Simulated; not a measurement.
CsTiAlO₄:
```cif
data_Al4Cs4O16Ti4
_chemical_formula_sum 'Cs4 Ti4 Al4 O16'
_space_group_name_H-M_alt 'Imm2'
_space_group_IT_number 44
_space_group_name_Hall 'I 2 -2'
_cell_length_a 5.68851
_cell_length_b 8.65193
_cell_length_c 9.82469
_cell_angle_alpha 90.000
_cell_angle_beta 90.000
_cell_angle_gamma 90.000
loop_
_atom_site_label
_atom_site_type_symbol
_atom_site_symmetry_multiplicity
_atom_site_Wyckoff_symbol
_atom_site_fract_x
_atom_site_fract_y
_atom_site_fract_z
_atom_site_occupancy
Cs1 Cs 2 b 0.50000 0.00000 0.45876 1
Cs2 Cs 2 a 0.00000 0.00000 0.05977 1
Ti1 Ti 4 d 0.00000 0.20961 0.67081 1
Al1 Al 4 d 0.00000 0.31088 0.32711 1
O1 O 8 e 0.24781 0.21721 0.25906 1
O2 O 4 d 0.50000 0.21505 0.00313 1
O3 O 2 b 0.00000 0.50000 0.28160 1
O4 O 2 a 0.00000 0.00000 0.66151 1
```
(The calculation used a cell of 14 atoms; values per cell refer to that cell.)

Relaxed at zero pressure with DFT-LDA with PAW potentials.

Question: The volume is lowered by 3 % and shape and atoms relax at that volume. What pressure results, and how do the axes share the change?

Answer: 1.2 GPa; a -0.4 %, b -2.1 %, c -0.5 %; the energy rises by 2 meV/atom.

Question: The gap sampled on the k-mesh is 4.06 eV before. And after?

Answer: 4.06 eV.

Question: Give the new structure.

Answer: 
Space group Imm2 (No. 44); a = 5.6645 Å, b = 8.4710 Å, c = 9.7747 Å, α = β = γ = 90.00°

```
atom  site  symmetry       x       y       z
----  ----  --------  ------  ------  ------
Cs      2b       mm2  0.5000  0.0000  0.4625
Cs      2a       mm2  0.0000  0.0000  0.0541
Ti      4d       m..  0.0000  0.2137  0.6718
Al      4d       m..  0.0000  0.3090  0.3264
O       8e         1  0.2479  0.2112  0.2606
O       4d       m..  0.5000  0.2094  0.0035
O       2b       mm2  0.0000  0.5000  0.2747
O       2a       mm2  0.0000  0.0000  0.6632
```

The phase is kept; no other phase was compared at this pressure.

The first step of the workflow began from a Materials Project structure, measured or hypothetical; the Crystallography Open Database copy checked does not list it. Its standing as an ambient phase is unchecked. The LDA relaxation kept the symmetry of its start; whether a distortion lowers the energy is not shown. The run is not spin-polarised. Spin–orbit coupling is left out wherever it is not named.

Potentials: the later of the program's two PAW sets.
